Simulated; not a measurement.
Relaxed TiS2 (CdI2 type):

```
TiS2
1.0
    6.81995     0.00000     0.00000
   -1.70499     2.95313     0.00000
    0.00000     0.00000     5.74070
Ti S
2 4
Cartesian
  0.00000   0.00000   0.00000
  3.40998   0.00000   0.00000
  0.00000   1.96875   1.40597
  3.40998   1.96875   1.40597
  1.70499   0.98438   4.33474
  5.11497   0.98438   4.33474
```

Scan: atom 3 (S, nearest neighbour Ti at 2.419 Å; its periodic images, 3.4 Å or more away, move with it) is displaced along Cartesian z, direction (0.000, 0.000, 1.000) in Cartesian axes, by s. The other atoms stay.

Method: r2SCAN+rVV10 (plane waves to 500 eV, PAW, scalar-relativistic). k mesh 13×13×7 (Γ-centred), Fermi-Dirac smearing 0.05 eV. E stands for the smeared free energy. As the smearing reaches across the gap at some points, energies and forces of such displacements shift with the k mesh and the smearing. F⊥ is the part of the force across the line. TiS2 is run without spin polarisation. TiS2 was relaxed with its symmetry unable to fall. The zero of ΔE is the undisplaced structure.

```json
[
 {"s (Å)": "-0.240", "|F⊥| (eV/Å)": "0.016", "ΔE (meV/cell)": "306"},
 {"s (Å)": "-0.192", "|F⊥| (eV/Å)": "0.013", "ΔE (meV/cell)": "___"},
 {"s (Å)": "-0.144", "|F⊥| (eV/Å)": "0.009", "ΔE (meV/cell)": "108"},
 {"s (Å)": "-0.096", "|F⊥| (eV/Å)": "0.005", "ΔE (meV/cell)": "48"},
 {"s (Å)": "-0.048", "|F⊥| (eV/Å)": "0.002", "ΔE (meV/cell)": "12"},
 {"s (Å)": "0.000", "|F⊥| (eV/Å)": "0.000", "ΔE (meV/cell)": "0"},
 {"s (Å)": "0.048", "|F⊥| (eV/Å)": "0.002", "ΔE (meV/cell)": "11"},
 {"s (Å)": "0.096", "|F⊥| (eV/Å)": "0.003", "ΔE (meV/cell)": "___"},
 {"s (Å)": "0.144", "|F⊥| (eV/Å)": "0.004", "ΔE (meV/cell)": "100"},
 {"s (Å)": "0.192", "|F⊥| (eV/Å)": "0.005", "ΔE (meV/cell)": "___"},
 {"s (Å)": "0.240", "|F⊥| (eV/Å)": "0.005", "ΔE (meV/cell)": "270"}
]
```

**Question.** Fill in the missing entries.

**Answer.** 
- -0.192, ΔE (meV/cell): 195
- 0.096, ΔE (meV/cell): 45
- 0.192, ΔE (meV/cell): 176

(A displaced cell: forces are minus the slopes of the energy, force constants its curvatures, and phonons follow from these.)
